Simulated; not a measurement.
A starting guess for TiB2:

```yaml
crystal:
  lattice:
    - [0.00000, 2.66099, 2.66099]
    - [2.66099, 0.00000, 2.66099]
    - [2.66099, 2.66099, 0.00000]
  atoms:
    - { symbol: Ti, position: [0.00000, 0.00000, 0.00000] }
    - { symbol: B, position: [0.25000, 0.25000, 0.25000] }
    - { symbol: B, position: [0.75000, 0.75000, 0.75000] }
```

**Question.** What pressure does DFT-PBE with PAW potentials find here?

**Answer.** -15.3 GPa.

**Question.** Cell and atoms are relaxed under the start's symmetry. What changes?

**Answer.** The volume shrinks by 12.2 % and the energy changes by -81 meV/atom; space group Fm-3m. Structure at the end of this first relaxation, on a coarse k-mesh:
```yaml
crystal:
  lattice:
    - [0.00000, 2.54772, 2.54772]
    - [2.54772, 0.00000, 2.54772]
    - [2.54772, 2.54772, 0.00000]
  atoms:
    - { symbol: Ti, position: [0.00000, 0.00000, 0.00000] }
    - { symbol: B, position: [0.25000, 0.25000, 0.25000] }
    - { symbol: B, position: [0.75000, 0.75000, 0.75000] }
```

The cell is a constructed one: a structure type filled with these elements; neither database checked (COD, Materials Project) lists it. It is not the phase usual at ambient conditions (space group No. 191). The cell was relaxed with PBE under the symmetry of its start; whether a distortion lowers the energy is not shown. No spin polarisation was allowed.

Potentials: the later of the program's two PAW sets.
